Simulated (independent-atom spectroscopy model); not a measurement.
**X-ray reflectivity of Au / GaAs**

Simulated: specular X-ray reflectivity by Parratt recursion with Névot-Croce roughness and Henke factors; no beam divergence or background; θ is the grazing angle of incidence, not 2θ. Photon energy 10000 eV; layers from the top.

```
layer  density (g/cm³)  thickness (nm)  roughness of its top (nm)
   Au             18.6            3.19                       0.72
 GaAs             5.32       substrate                       0.65
```

| θ (°) | log₁₀ R |
| --- | --- |
| 0.1 | -0.02 |
| 0.15 | -0.03 |
| 0.2 | -0.04 |
| 0.25 | -0.14 |
| 0.3 | -0.31 |
| 0.35 | -0.46 |
| 0.4 | -0.60 |
| 0.45 | -0.76 |
| 0.5 | -0.91 |
| 0.55 | -1.08 |
| 0.6 | -1.25 |
| 0.65 | -1.43 |
| 0.7 | -1.63 |
| 0.75 | -1.83 |
| 0.8 | -2.05 |
| 0.85 | -2.29 |
| 0.9 | -2.55 |
| 0.95 | -2.83 |
| 1 | -3.16 |
| 1.05 | -3.54 |
| 1.1 | -4.02 |
| 1.15 | -4.68 |
| 1.2 | -5.46 |
| 1.25 | -5.01 |
| 1.3 | -4.66 |
| 1.35 | -4.50 |
| 1.4 | -4.43 |
| 1.45 | -4.43 |
| 1.5 | -4.47 |
| 1.55 | -4.54 |
| 1.6 | -4.63 |
| 1.65 | -4.75 |
| 1.7 | -4.89 |
| 1.75 | -5.05 |
| 1.8 | -5.23 |
| 1.85 | -5.43 |
| 1.9 | -5.65 |
| 1.95 | -5.90 |
| 2 | -6.18 |
| 2.05 | -6.49 |
| 2.1 | -6.84 |
| 2.15 | -7.25 |
| 2.2 | -7.73 |
| 2.25 | -8.17 |
| 2.3 | -8.27 |
| 2.35 | -8.15 |
| 2.4 | -8.07 |
| 2.45 | -8.04 |
| 2.5 | -8.07 |
| 2.55 | -8.14 |
| 2.6 | -8.24 |
| 2.65 | -8.36 |
| 2.7 | -8.51 |
| 2.75 | -8.68 |
| 2.8 | -8.87 |

The reflectivity stays below one half from 0.3° on. Away from its ends the grid shows 2 minima deeper than 0.02 in log₁₀ R, and log₁₀ R is -8.9 at 2.8°.
